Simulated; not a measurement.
ZnHgS2 in space group R3m (No. 160; Zn on 3a, Hg on 3a, S on 3a, S on 3a) at seven volumes, plane-wave PAW PBEsol, shape and atoms relaxed at each. One row is withheld.

```tsv
V (Å³/atom)	P (GPa)	gap on the k-mesh (eV)
20.123	7.74	0.53
20.787	4.73	0.48
21.450	2.18	0.42
22.114	0.00	0.36
22.777	?	?
23.440	-3.40	0.25
24.104	-4.72	0.20
```

Fit the shown pressures and predict the withheld one.

P = (3/2)B₀(x^(7/2) − x^(5/2))[1 + (3/4)(B′ − 4)(x − 1)] with x = (V₀/V)^(2/3). Least squares on the six rows gives V₀ = 22.116 Å³/atom, B₀ = 66.4 GPa, B′ = 4.44. At V = 22.777, x = 0.9806 and P = -1.83 GPa. The run itself gave -1.84 GPa.

Do the same for the gap.

A parabola in y = ln(V/V₀) gives E_g = 0.36 + (-1.9)y + (-1)y² eV; at y = 0.0294 the fit, before its coefficients are rounded, gives 0.31 eV. The run gave 0.30 eV.

The workflow started from a Materials Project entry (that database holds measured and hypothetical structures alike); the Crystallography Open Database copy checked does not list it. Whether it is the stable phase at ambient conditions was not checked. Symmetry was held in the PBEsol relaxation; of distortions, only those at the zone centre were tested. Spin–orbit coupling is left out wherever it is not named.

Potentials: the later of the program's two PAW sets.
